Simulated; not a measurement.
Monolayer Ti3C2F2 (M3X2T2 MXene-type, P-3m1 in the vacuum cell, 7 atoms) under equal strain ε along x and y, atoms relaxed, PBE (plane waves, PAW). Strained cells keep size and symmetry, so buckling is not allowed; words on stability below refer to the unstrained layer.

```json
[
 {"ε (%)": "-4", "tension xx (N/m)": "-17.31"},
 {"ε (%)": "-2", "tension xx (N/m)": "-8.26"},
 {"ε (%)": "0", "tension xx (N/m)": "-0.01"},
 {"ε (%)": "2", "tension xx (N/m)": "?"},
 {"ε (%)": "4", "tension xx (N/m)": "13.44"}
]
```

Problem. Fit the shown tensions and predict the withheld one.

Solution. A parabola gives σ = -0.05 + 384.7ε + (-1185)ε² N/m, whose slope estimates C11 + C12. At ε = 0.02 that is 7.17 N/m. The run itself gave 7.25 N/m.

The layer was typed in or built on a layer type; whether it exists free-standing was not checked. The PBE relaxation kept the symmetry of its start; its stability against distortions is not shown here. The run is not spin-polarised.

Potentials: the later of the program's two PAW sets.
